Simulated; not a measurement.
Mo$_{2}$TiC$_{2}$O$_{2}$:
```yaml
crystal:
  lattice:
    - [2.94127, 0.00000, 0.00000]
    - [-1.47064, 2.54722, 0.00000]
    - [0.00000, 0.00000, 41.00000]
  atoms:
    - { symbol: O, position: [0.66667, 0.33333, 0.40754] }
    - { symbol: Mo, position: [0.33333, 0.66667, 0.43675] }
    - { symbol: C, position: [0.66667, 0.33333, 0.46836] }
    - { symbol: Ti, position: [0.00000, 0.00000, 0.50000] }
    - { symbol: C, position: [0.33333, 0.66667, 0.53164] }
    - { symbol: Mo, position: [0.66667, 0.33333, 0.56325] }
    - { symbol: O, position: [0.33333, 0.66667, 0.59246] }
```
The layer is periodic in x and y and isolated along z.

Relaxed with PBE.

**Question.** All from plane-wave PAW PBE, unless another level is named. Give the electronic character.

**Answer.** metallic.

**Question.** Give the gap with spin–orbit coupling.

**Answer.** about 0.04 eV on the mesh and path.

**Question.** What about the work function?

**Answer.** 7.02 eV.

Space group P-3m1 (ordered double-metal MXene-type). The layer was typed in or built on a layer type; whether it exists free-standing was not checked. The PBE relaxation kept the symmetry of its start; its stability against distortions is not shown here. The run is not spin-polarised. No Hubbard U is applied. Without spin polarisation and U, an open-shell compound can come out a false metal. Scalar-relativistic: spin–orbit coupling is off unless named, which matters more the heavier the elements.

Potentials: the later of the program's two PAW sets.
